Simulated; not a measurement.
**Data sheet: GaMo3N (DFT)**

GaMo3N:
```
CELL_PARAMETERS angstrom
      4.08522     0.00000     0.00000
      0.00000     4.08522     0.00000
      0.00000     0.00000     4.08522
ATOMIC_POSITIONS crystal
  Ga 0.00000 0.00000 0.00000
  Mo 0.00000 0.50000 0.50000
  Mo 0.50000 0.00000 0.50000
  Mo 0.50000 0.50000 0.00000
  N  0.50000 0.50000 0.50000
```

Space group Pm-3m (No. 221), anti-perovskite; conventional cell a = 4.085 Å, b = 4.085 Å, c = 4.085 Å, α = 90.00°, β = 90.00°, γ = 90.00°.

Method: the unnamed program at the r²SCAN level (PAW). Structure relaxed to zero pressure with the same functional. Other levels are named where they apply.

**Cell and energy**

```
Item                                                           Value
-----------------------------------------------------  -------------
Volume per atom                                             13.64 Å³
Density                                                   9.05 g/cm³
Formation energy from the elements (no fitted shifts)  -0.18 eV/atom
```

**Electronic structure**

```
Quantity                                                                     Value
------------------------------------  --------------------------------------------
Electronic character                                             metallic (no gap)
Density of states at the Fermi level  0.59 states/eV per atom (mean over ±0.08 eV)
Gap with spin–orbit coupling                                       none (metallic)
```

**Magnetism**

```
Property                                           Value
--------------  ----------------------------------------
Magnetic order  non-magnetic (starting moments vanished)
```

**Mechanics**

```
Property                                                                      Result
--------------------------------------------  --------------------------------------
Bulk modulus (Birch–Murnaghan fit)                                         2580 kbar
Pressure derivative B′                                                           4.4
Elastic constants (relaxed ions, GPa)               C11 = 517, C12 = 130, C44 = 87.1
Mechanical stability                          stable (all eigenvalues of C positive)
Hill bulk and shear moduli                                           259 and 121 GPa
Young's modulus                                                              313 GPa
Poisson's ratio                                                                 0.30
Debye temperature from the elastic constants                                   508 K
```

**Charges**

```
Item                                   Value
-------------  -----------------------------
Bader charges  Ga -0.28, Mo +0.64, N -1.63 e
```

The start of the workflow was typed in or built on a structure type; neither database checked (COD, Materials Project) lists it. Its standing as an ambient phase is unchecked. Symmetry was held in the r²SCAN relaxation; whether a distortion lowers the energy is not shown. The workflow began spin-polarised and lost its moments. As this level gives no gap, shear constants depend on the k-mesh and smearing (Fermi–Dirac, 0.1 eV here). The references are the lowest solids computed at this level, not always the standard phases (solids in place of the gases). Scalar-relativistic: spin–orbit coupling is off unless named, which matters more the heavier the elements.

Potentials: the later of the program's two PAW sets.
